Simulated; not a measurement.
A trial cell of AlRu was relaxed with PBE (plane waves to 420 eV, PAW, scalar-relativistic).

Before: Pmma (No. 51), oP4; a = 4.1462 Å, b = 2.7447 Å, c = 4.2332 Å, α = β = γ = 90.00°.

After relaxation:

Simulated powder pattern, Cu Kα, λ = 1.54184 Å (kinematic, ideal powder, no thermal factors, no anomalous dispersion; the 24 strongest lines at most, above 1 %, up to 2θ = 90°):

| 2θ (°) | I/Imax (%) |
|---|---|
| 29.74 | 47 |
| 42.57 | 100 |
| 52.79 | 12 |
| 61.77 | 16 |
| 70.05 | 15 |
| 77.91 | 32 |

Question: Identify the relaxed structure from its pattern: crystal system, space group and cell.

Answer: Cubic, Pm-3m (No. 221), cP2, CsCl type; a = b = c = 3.0037 Å, α = β = γ = 90.00°. Sites: Al 1a (0.000, 0.000, 0.000); Ru 1b (0.500, 0.500, 0.500).

Question: Index the strongest lines.

Answer: 29.74° (100), 42.57° (110), 61.77° (200), 70.05° (210), 77.91° (211).

No spin polarisation in the result.

The run could not lose the symmetry of its start; a randomly shaken copy of 4 atoms returns to this structure.
